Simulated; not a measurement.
TaGe₂N₄:
```xyz
7
Lattice="3.0484 0.0000 0.0000 -1.5242 2.6400 0.0000 0.0000 0.0000 41.0000" Properties=species:S:1:pos:R:3 pbc="T T F"
N      0.0000     1.7600    16.8540
Ge     1.5242     0.8800    17.4263
N      1.5242     0.8800    19.2821
Ta     0.0000     0.0000    20.5000
N      1.5242     0.8800    21.7179
Ge     1.5242     0.8800    23.5737
N      0.0000     1.7600    24.1460
```
The run is spin-polarised; directions of the spins, atom by atom: 0 0 0 ↑ 0 0 0.
The layer is periodic in x and y and isolated along z.

Relaxed with r²SCAN+D4.

All from r²SCAN+D4 in a plane-wave PAW code, unless another level is named. Give the electronic character.

metallic.

What about the work function?

5.27 eV.

Space group P-6m2 (MA2Z4 (prismatic core, outer Z over the empty site)-type). The layer was typed in or built on a layer type; whether it exists free-standing was not checked. Symmetry was held in the r²SCAN+D4 relaxation; whether a distortion lowers the energy is not shown. Magnetic state: ferromagnetic, the only order run, not a proven ground state. The cell computed holds one magnetic atom, so no antiferromagnetic order was within reach. Other orbital occupations within this spin state were not tried. No Hubbard U is applied. Scalar-relativistic: spin–orbit coupling is off unless named, which matters more the heavier the elements.

Potentials: the later of the program's two PAW sets.
